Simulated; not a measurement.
Al₂Au (fluorite or antifluorite type, Fm-3m) is relaxed with LDA (plane waves, PAW). What lattice parameters of the conventional cell result?

a = 5.956 Å.

The cell was relaxed with LDA under the symmetry of its start; of distortions, only those at the zone centre were tested. Scalar-relativistic: spin–orbit coupling is off unless named, which matters more the heavier the elements.

Potentials: the earlier of the program's two PAW sets. The files were generated under PBE; for other functionals the program regenerates the frozen cores, and for LDA and PBEsol the local potential too.
